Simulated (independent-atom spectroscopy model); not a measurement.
# X-ray reflectivity of Hf / SiO₂

Model calculation of the specular X-ray reflectivity by Parratt recursion with Névot-Croce roughness and Henke factors; no beam divergence or background; θ is the grazing angle of incidence, not 2θ. Photon energy 10000 eV; layers from the top.

```csv
layer,density (g/cm³),thickness (nm),roughness of its top (nm)
Hf,11.62,1.69,0.56
SiO₂,2.2,substrate,0.41
```

```
θ (°)  log₁₀ R
  0.1    -0.05
 0.15    -0.10
  0.2    -0.68
 0.25    -1.01
  0.3    -1.22
 0.35    -1.39
  0.4    -1.54
 0.45    -1.68
  0.5    -1.80
 0.55    -1.92
  0.6    -2.03
 0.65    -2.14
  0.7    -2.25
 0.75    -2.36
  0.8    -2.46
 0.85    -2.57
  0.9    -2.68
 0.95    -2.79
    1    -2.90
 1.05    -3.02
  1.1    -3.13
 1.15    -3.25
  1.2    -3.37
 1.25    -3.50
  1.3    -3.62
 1.35    -3.76
  1.4    -3.89
 1.45    -4.04
  1.5    -4.18
 1.55    -4.34
  1.6    -4.50
 1.65    -4.66
  1.7    -4.84
 1.75    -5.02
  1.8    -5.21
 1.85    -5.40
  1.9    -5.60
 1.95    -5.80
    2    -5.98
 2.05    -6.13
```

The reflectivity stays below one half from 0.2° on. Away from its ends the grid shows no minima deeper than 0.02 in log₁₀ R, and log₁₀ R is -6.1 at 2.05°.
